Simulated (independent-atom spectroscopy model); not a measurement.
X-ray reflectivity of CuO / SrTiO₃

Model calculation of the specular X-ray reflectivity by Parratt recursion with Névot-Croce roughness and Henke factors; no beam divergence or background; θ is the grazing angle of incidence, not 2θ. Photon energy 17479.3 eV; layers from the top.

| layer | density (g/cm³) | thickness (nm) | roughness of its top (nm) |
| --- | --- | --- | --- |
| CuO | 5.8 | 24.1 | 0.95 |
| SrTiO₃ | 5.12 | substrate | 0.72 |

```tsv
θ (°)	log₁₀ R
0.07	-0.02
0.09	-0.02
0.11	-0.03
0.13	-0.05
0.15	-0.13
0.17	-0.82
0.19	-1.15
0.21	-1.44
0.23	-1.95
0.25	-1.93
0.27	-2.10
0.29	-2.54
0.31	-2.64
0.33	-2.62
0.35	-2.89
0.37	-3.27
0.39	-3.23
0.41	-3.24
0.43	-3.55
0.45	-3.91
0.47	-3.81
0.49	-3.82
0.51	-4.15
0.53	-4.54
0.55	-4.40
0.57	-4.39
0.59	-4.72
0.61	-5.20
0.63	-5.01
0.65	-4.95
0.67	-5.28
0.69	-5.88
0.71	-5.65
0.73	-5.53
0.75	-5.83
0.77	-6.59
0.79	-6.34
0.81	-6.13
0.83	-6.39
0.85	-7.27
0.87	-7.11
0.89	-6.75
0.91	-6.95
0.93	-7.84
0.95	-7.97
0.97	-7.40
0.99	-7.52
1.01	-8.28
1.03	-8.94
1.05	-8.07
1.07	-8.11
1.09	-8.70
```

The reflectivity stays below one half from 0.17° on. Away from its ends the grid shows 11 minima deeper than 0.02 in log₁₀ R, and log₁₀ R is -8.7 at 1.09°.
